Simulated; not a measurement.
The relaxed structure here is a generated cell of Si3N4: the first start was made by placing the elements on the sites of a structure type, and the end was not matched to a known phase here, so it may be hypothetical. Known forms of Si3N4 include space group No. 176.

A relaxed structure of Si$_{3}$N$_{4}$. The numbers are results of PBEsol (plane waves to 420 eV, PAW, scalar-relativistic), not measurements.

```cif
data_N4Si3
_chemical_formula_sum 'N4 Si3'
_space_group_name_H-M_alt 'P 1'
_space_group_IT_number 1
_cell_length_a 4.28841
_cell_length_b 4.28841
_cell_length_c 4.28841
_cell_angle_alpha 109.471
_cell_angle_beta 109.471
_cell_angle_gamma 109.471
loop_
_space_group_symop_operation_xyz
  'x, y, z'
loop_
_atom_site_label
_atom_site_type_symbol
_atom_site_fract_x
_atom_site_fract_y
_atom_site_fract_z
_atom_site_occupancy
N1 N 0.50000 0.50000 0.50000 1
N2 N 0.50000 0.00000 0.00000 1
N3 N 0.00000 0.50000 0.00000 1
N4 N 0.00000 0.00000 0.50000 1
Si1 Si 0.00000 0.50000 0.50000 1
Si2 Si 0.50000 0.50000 0.00000 1
Si3 Si 0.50000 0.00000 0.50000 1
```

**Question.** Determine the symmetry and give the standard cell with its independent sites.

**Answer.** Space group Im-3m (No. 229); a = 4.9518 Å, b = 4.9518 Å, c = 4.9518 Å, α = 90.00°, β = 90.00°, γ = 90.00°

```
atom  site  symmetry       x       y       z
----  ----  --------  ------  ------  ------
N       8c      .-3m  0.2500  0.2500  0.2500
Si      6b    4/mm.m  0.0000  0.0000  0.5000
```

This is the AFLOW prototype A4B3_cI14_229_c_b (as in Pt3O4).

**Question.** Give the shortest distances between elements (the closest pairs, up to four, under 3.6 Å).

**Answer.** N–Si 2.14 Å; N–N 2.48 Å; Si–Si 2.48 Å.

- Volume per atom = 8.67 Å³
- Band gap = no gap (metallic)
- Density of states at the Fermi level = about 0.48 states/eV/atom (0.05 eV Fermi–Dirac broadening, 13×13×13 k-mesh)

No spin polarisation in the result.

The run could not lose the symmetry of its start, so the end can be a saddle point.

All atoms sit on sites fixed by symmetry, so only the cell could relax.
